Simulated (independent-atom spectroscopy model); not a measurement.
# CsSmCdSe₃: ion backscattering

Material: CsSmCdSe₃, density 5.529 g/cm³ (from a cell in the Crystallography Open Database). Simulated ion backscattering from a thin film (Rutherford cross sections with L'Ecuyer screening, mean atomic weights, no energy loss or resonances); ideal resolution, and atoms about as light as the ion give no peak.

Input settings:

```yaml
task: "rbs"
elements: ["Cs", "Sm", "Cd", "Se"]
counts: [1, 1, 1, 3]
density: 5.529   # g/cm^3
ion: "He"
ion_energy: 2.3   # MeV
scattering_angle: 120   # deg
```

Conditions: 2.3 MeV ⁴He ions, scattering angle 120°.

| energy (keV) | assignment | relative intensity | kinematic factor | cross section (b/sr) |
| --- | --- | --- | --- | --- |
| 1975 | Se | 90.6 | 0.8588 | 2.00 |
| 2067 | Cd | 60.1 | 0.8986 | 3.98 |
| 2101 | Cs | 78.8 | 0.9136 | 5.22 |
| 2123 | Sm | 100.0 | 0.9232 | 6.62 |
